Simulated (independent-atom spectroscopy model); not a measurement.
**X-ray reflectivity of LiF / SrTiO₃**

Model calculation of the specular X-ray reflectivity by Parratt recursion with Névot-Croce roughness and Henke factors; no beam divergence or background; θ is the grazing angle of incidence, not 2θ. Photon energy 10000 eV; layers from the top.

```
 layer  density (g/cm³)  thickness (nm)  roughness of its top (nm)
   LiF             2.39            18.3                       0.46
SrTiO₃             5.12       substrate                       0.87
```

(θ (°), log₁₀ R): (0.090, 0.00), (0.130, 0.00), (0.170, -0.01), (0.210, -0.07), (0.250, -0.18), (0.290, -1.08), (0.330, -2.37), (0.370, -2.23), (0.410, -1.98), (0.450, -2.24), (0.490, -3.05), (0.530, -3.87), (0.570, -2.93), (0.610, -2.88), (0.650, -3.25), (0.690, -4.44), (0.730, -4.01), (0.770, -3.54), (0.810, -3.60), (0.850, -4.06), (0.890, -5.07), (0.930, -4.36), (0.970, -4.10), (1.010, -4.23), (1.050, -4.73), (1.090, -5.18), (1.130, -4.75), (1.170, -4.63), (1.210, -4.81), (1.250, -5.24), (1.290, -5.39), (1.330, -5.16), (1.370, -5.13), (1.410, -5.33), (1.450, -5.63), (1.490, -5.68), (1.530, -5.58), (1.570, -5.61), (1.610, -5.79), (1.650, -5.98), (1.690, -6.02), (1.730, -6.00), (1.770, -6.06), (1.810, -6.21), (1.850, -6.34), (1.890, -6.38), (1.930, -6.41), (1.970, -6.50), (2.010, -6.62), (2.050, -6.72), (2.090, -6.77), (2.130, -6.83), (2.170, -6.92), (2.210, -7.02), (2.250, -7.11), (2.290, -7.18), (2.330, -7.25), (2.370, -7.34), (2.410, -7.44), (2.450, -7.52)

The reflectivity stays below one half from 0.29° on. Away from its ends the grid shows 8 minima deeper than 0.02 in log₁₀ R, and log₁₀ R is -7.5 at 2.45°.
